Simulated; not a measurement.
An input:

Input:
```yaml
crystal:
  lattice:
    - [0.0, 3.4384, 3.4384]
    - [3.4384, 0.0, 3.4384]
    - [3.4384, 3.4384, 0.0]
  atoms:
    - { symbol: Rb, position: [0.0, 0.0, 0.0] }
    - { symbol: Br, position: [0.5, 0.5, 0.5] }
kpoints:
  mp_grid: { grid: [6, 6, 6] }
basis: { xc_grid: 2 }
hamiltonian:
  xc: pbesol
  pseudopotentials: { kind: paw }
scf:
  occupations: { method: gaussian, width: 0.05 }
relax:
  f_tol: 0.02
  max_steps: 150
  cell: {}
output: { eigenvalues: true }
```

Task: How many symmetry operations and irreducible k-points will the run report?

Result: 48 operations, 16 of 216 k-points.

Task: With a cutoff of 420 eV, how many plane waves at Γ in the starting cell, before it relaxes?

Result: 1639.

It took roughly 5 core-seconds on shared server cores.

Space group Fm-3m (rock salt). The cell was relaxed with PBEsol under the symmetry of its start.

Potentials: the later of the program's two PAW sets.

The program is a plane-wave DFT code.
